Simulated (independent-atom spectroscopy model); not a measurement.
# Microprobe k-ratios of SbPd

Material: SbPd, density 9.463 g/cm³ (from a cell in the Crystallography Open Database). Simulated microprobe data: single-scattering Monte Carlo (8000 tracks, Dirac elastic cross sections, Joy-Luo stopping), k-ratios against notional pure-element standards, absorption on the way out, no fluorescence or Coster-Kronig feeding. H to Be give no line.

Beam 20 keV at normal incidence, take-off angle 40°.

```
 line  mass share (%)  k-ratio  k / mass fraction  escaping fraction  mean depth (nm)
Sb Lα            53.4    0.438               0.82               0.70              280
Pd Lα            46.6    0.460               0.99               0.77              290
```

Run: 0.65 s of CPU time on 1 thread of Intel(R) Xeon(R) Processor @ 2.60GHz (shared host), peak memory 0.87 GiB. The time includes the standards where they had not yet been cached.
